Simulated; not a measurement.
A run. Input:

Input:
```yaml
crystal:
  lattice:
    - [3.2595712013, 0.0, 0.0]
    - [-1.6297856006, 2.8228714657, 0.0]
    - [0.0, 0.0, 6.9404855291]
  atoms:
    - { symbol: B, position: [0.0, 0.5, 0.3333333333] }
    - { symbol: B, position: [0.5, 0.5, 0.6666666667] }
    - { symbol: B, position: [0.5, 0.0, 0.0] }
    - { symbol: P, position: [0.0, 0.5, 0.8333333333] }
    - { symbol: P, position: [0.5, 0.5, 0.1666666667] }
    - { symbol: P, position: [0.5, 0.0, 0.5] }
kpoints:
  mp_grid: { grid: [14, 14, 6] }
  band_path:
    path:
      - [[0.0, 0.0, 0.0], [0.5, 0.0, 0.0], [0.3333333333, 0.3333333333, 0.0], [0.0, 0.0, 0.0], [0.0, 0.0, 0.5], [0.5, 0.0, 0.5], [0.3333333333, 0.3333333333, 0.5], [0.0, 0.0, 0.5]]  # Γ-M-K-Γ-A-L-H-A
      - [[0.5, 0.0, 0.5], [0.5, 0.0, 0.0]]  # L-M
      - [[0.3333333333, 0.3333333333, 0.5], [0.3333333333, 0.3333333333, 0.0]]  # H-K
    npoints: 12
basis: { xc_grid: 2 }
hamiltonian:
  xc: pbesol
  pseudopotentials: { kind: paw }
scf:
  n_extra_bands: 12
  convergence: { dr2_threshold: 0.0000000001 }
  occupations: { method: gaussian, width: 0.05 }
checkpoint: { write: metal.run }
output:
  forces: true
  stress: true
  eigenvalues: true
  cutoff_correction: 700 eV
  dos:
    e_range: [-15.0, 12.0]
    de: 0.05
    nscf_kmesh: { grid: [22, 22, 9] }
    projected: { site_lists: { cell: [B, P] } }
```

Output (shortened):

```
Pseudopotential: B, paw, valence charge 3
Pseudopotential: P, paw, valence charge 5
Functional definition: PBEsol
Crystal: 6 atoms, lattice volume = 63.862 Å³
Basis set: ecut = 420 eV, 1259 PW (Γ), exchange–correlation on 48×48×96 points (8 copies of the dense FFT grid, shifted against one another)
Bands: 24, of which v1, the nominal top of the filled ones, is band 12 counted from 1 (11 counted from 0)
Symmetry: 12 space group operations
Space group: P6422 (ITA 181), of the structure as read, at distance tolerance 4.0e-5 Å
k-points: 96 of 1176 (time reversal used)
SCF iter   1: F=—  HF=-2678.045050 eV  |F-HF|=—  |Δ(HF+E_count)|=         —  Δρ=4.96e-3  dr2=1.46e-2  ethr=1.77e-3  ⟨swp⟩=5.8  Hψ=13243  notcnv=0  defer=105
preconditioner: auto → none
SCF iter   2: F=—  HF=-2678.042619 eV  |F-HF|=—  |Δ(HF+E_count)|=   2.43e-3  Δρ=1.78e-3  dr2=1.19e-3  ethr=6.09e-5  ⟨swp⟩=1.6  Hψ=3634  notcnv=0  defer=270
SCF iter   3: F=—  HF=-2678.042602 eV  |F-HF|=—  |Δ(HF+E_count)|=   1.78e-5  Δρ=4.17e-4  dr2=4.31e-5  ethr=4.95e-6  ⟨swp⟩=2.2  Hψ=2899  notcnv=0  defer=270
SCF iter   4: F=—  HF=-2678.042626 eV  |F-HF|=—  |Δ(HF+E_count)|=   2.43e-5  Δρ=3.88e-5  dr2=4.75e-7  ethr=1.80e-7  ⟨swp⟩=2.2  Hψ=2889  notcnv=0  defer=270
SCF iter   5: F=—  HF=-2678.042626 eV  |F-HF|=—  |Δ(HF+E_count)|=   2.37e-7  Δρ=3.12e-6  dr2=4.61e-9  ethr=1.98e-9  ⟨swp⟩=2.7  Hψ=2902  notcnv=0  defer=270
SCF iter   6: F=-2678.042626 eV  HF=-2678.042626 eV  |F-HF|=2.82e-11  |Δ(HF+E_count)|=  2.10e-10  Δρ=4.77e-7  dr2=9.22e-11  ethr=1.00e-12  ⟨swp⟩=8.2  Hψ=12938  notcnv=0
SCF 1 converged in 6 iterations: F = -2678.042626 eV  dr2 = 9.22e-11
NSCF: frozen V_eff on 111 k-points
NSCF: frozen V_eff on 260 k-points
SCF converged after 6 iterations
Free energy (F): -2678.042626 eV
Harris-Foulkes:  -2678.042626 eV  (|F-HF|=2.82e-11)
Internal energy: -2678.042553 eV  (E = F + TS)
E sigma→0 (E₀):  -2678.042589 eV
Entropy (-TS):   -0.000073 eV (-0.012 meV/atom)
Estimated correction to a cutoff of 700 eV: -0.006718 eV
Fermi energy:    11.077301 eV
--- Per-component energies (eV) ---
  E_band       = 96.769811
  E_kinetic    = 363.030981
  E_local      = -131.482328  (includes V_loc(G=0)·N_el)
  E_nonlocal   = 136.061602
  E_hartree    = 30.801987
  E_xc         = -282.967927
  E_vxc        = -301.696375  (∫ρ·V_xc dr)
  E_paw        = -1888.531666  (= ΣΔE_a)
  E_vpaw       = -30.748048  (= ΣTr[D̂ρ^β])
  E_aug_tail   = -0.000001  (compensation charges beyond the density's cutoff)
  E_ewald      = -905.137621
  E_core_change = 0.182421  (= ΣΔE_core)
  E_smearing   = -0.000073  (= −TS)
  E_closure    = 0.000000  (closes the sum)
  Σ components = -2678.042626   (vs F -2678.042626, Δ=0.00e0)
  [band-id]    e_kinetic+e_local+e_nonlocal+2·e_hartree+e_vxc+e_vpaw+e_augmentation_tail = 96.769804   (vs E_band 96.769811, Δ=-6.47e-6)
--- Forces (eV/Å), atoms counted from 1 ---
  atom   1  B      0.00000000     0.00000000     0.00000000
  atom   2  B      0.00000000     0.00000000     0.00000000
  atom   3  B      0.00000000     0.00000000     0.00000000
  atom   4  P      0.00000000     0.00000000     0.00000000
  atom   5  P      0.00000000     0.00000000     0.00000000
  atom   6  P      0.00000000     0.00000000     0.00000000
  max |Σ_I F_I| component: 3.70e-17 eV/Å
--- Stress (GPa, compression-positive) ---
        0.021807       0.000000       0.000000
        0.000000       0.021807       0.000000
        0.000000       0.000000       0.015247
  P = ⅓ Tr σ = 0.0196 GPa (0.196 kbar)
--- Band table (eV; the first three rows and the last of 96) ---
  k-point 0: bands = ["-5.6641", "-2.9622", "-2.9622", "4.9156", "4.9156", "6.4661", "8.7617", "8.7617", "9.9002", "9.9002", "10.2767", "11.2200", "13.5010", "13.5010", "14.2028", "14.2028", "14.9291", "14.9291", "15.7375", "16.6704", "18.0004", "18.0004", "18.0648", "18.2736"]
  k-point 1: bands = ["-5.5879", "-3.7770", "-2.0214", "3.4089", "6.4634", "6.5357", "8.1231", "9.3623", "9.8758", "10.0264", "10.2391", "10.9889", "13.3756", "13.6055", "13.7995", "14.4371", "15.0181", "15.4865", "15.7402", "16.7025", "16.7104", "18.0915", "18.1160", "18.6550"]
  k-point 2: bands = ["-5.3597", "-4.4517", "-1.0053", "2.0386", "6.7431", "7.5504", "7.9606", "9.7195", "9.9245", "10.1423", "10.2846", "10.3257", "13.3020", "13.3843", "14.0568", "14.2989", "15.5564", "15.6473", "15.9835", "16.0535", "16.7430", "17.6934", "17.8976", "18.0385"]
  k-point 95: bands = ["-1.5245", "-0.7662", "-0.6480", "0.9088", "2.8289", "3.2258", "4.7858", "4.8856", "5.2665", "5.4209", "7.9500", "8.2841", "14.1065", "14.9269", "15.4962", "15.8265", "15.9318", "16.2725", "17.3338", "17.7107", "19.1939", "19.5143", "20.7628", "21.0392"]
```

Cost: very roughly 40 core-seconds on shared cores.

Space group P6_422. The start of the workflow was typed in or built on a structure type; neither database checked (COD, Materials Project) lists it. It is not the phase usual at ambient conditions (space group No. 216). The cell was relaxed with PBEsol under the symmetry of its start; of distortions, only those at the zone centre were tested.

Potentials: the later of the program's two PAW sets.

The program is a plane-wave DFT code.
